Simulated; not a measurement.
## Alloying Zn with Ni

Theory: DFT PBEsol, scalar-relativistic, plane waves, PAW.

The relaxed crystal:

```
CELL_PARAMETERS angstrom
0.00000 1.89313 -1.89313
-3.82929 0.00000 0.00000
1.91464 1.97658 3.86971
ATOMIC_POSITIONS crystal
Zn 0.00000 0.00000 0.00000
Zn 0.66667 0.66667 0.33333
Zn 0.33333 0.33333 0.66667
```

Ni takes some of the 3 Zn sites (atoms counted from 1 in the order above); cell and atoms are relaxed within the symmetry of each ordered start. The mixing energy is per mixed site over the two end members in this structure and cell, which needn't be the stable phases, so a gain doesn't show that the mixture is stable. These are small ordered cells, not random alloys.

Starting moments were lost in some runs.

```
x(Ni) sites with Ni  ΔH_mix (meV/site) V (Å³/atom) excess V (%) space group moment (μB/cell)
0.000           none                0.0        14.13          0.00    Immm (71)              0.00
0.333              2             -207.2        12.12         -5.87    Immm (71)              0.00
0.667            2 3             -154.4        11.08         -4.77    Immm (71)              0.00
1.000            all                0.0        10.38          0.00  Fm-3m (225)              1.87
```

Cost: 4 runs of about 23 core-minutes in all, on Intel Xeon 6975P-C (Granite Rapids) (shared hosts).